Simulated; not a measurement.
## Is this Sb2Se5 stable against decomposition?

All numbers below come from DFT PBE, scalar-relativistic, plane waves, PAW. All cells share a 420 eV cutoff and Γ-centred k meshes spaced at most about 0.3 Å⁻¹ (about 0.25 or finer for metals, 2π included). No spin polarisation.

Energies over the elements count from the elements' standard structures at the same level, with no fitted energy shifts.

These are static total energies at zero pressure. No dispersion correction is applied, so the spacing and binding between layers, chains or molecules are poorly described (Sb2Se3 Pnma). These runs have no spin–orbit coupling, which can matter for Sb. The reference form of Se is held partly by dispersion forces, which this level lacks.

The competitors are the elements and 2 reference phases of this chemical system (from databases or known types: Sb2Se3, SbSe), relaxed at the same level; other known phases may be missing.

The candidate was reached from: random cell.

```cif
data_structure
_symmetry_space_group_name_H-M 'P 1'
_symmetry_Int_Tables_number 1
_cell_length_a 6.8659
_cell_length_b 6.8659
_cell_length_c 6.8659
_cell_angle_alpha 114.189
_cell_angle_beta 114.189
_cell_angle_gamma 100.398
_cell_volume 244.58
loop_
_atom_site_label
_atom_site_type_symbol
_atom_site_fract_x
_atom_site_fract_y
_atom_site_fract_z
_atom_site_occupancy
Sb1 Sb 0.18040 0.18040 0.00000 1
Sb2 Sb 0.81960 0.81960 0.00000 1
Se1 Se 0.50000 0.50000 0.50000 1
Se2 Se 0.00000 0.00000 0.50000 1
Se3 Se 0.50000 0.00000 0.00000 1
Se4 Se 0.00000 0.50000 0.00000 1
Se5 Se 0.50000 0.50000 0.00000 1
```

The lowest competing mixture at this composition:

| phase | space group | source | share of atoms | ΔE_f (eV/atom) |
| --- | --- | --- | --- | --- |
| Se | - | element | 0.2857 | 0.000 |
| Sb2Se3 | Pnma (No. 62) | Materials Project | 0.7143 | -0.263 |

Problem. What are the hull's energy here, the candidate's formation energy and its margin?

Solution. The hull lies at -0.188 eV/atom, the weighted sum of the last column. The candidate has 0.474 eV/atom, which is 0.66 eV/atom above it. The candidate matches no cell in the subsets of the Crystallography Open Database and the Materials Project at hand. The margin is far too high for a likely synthesis.
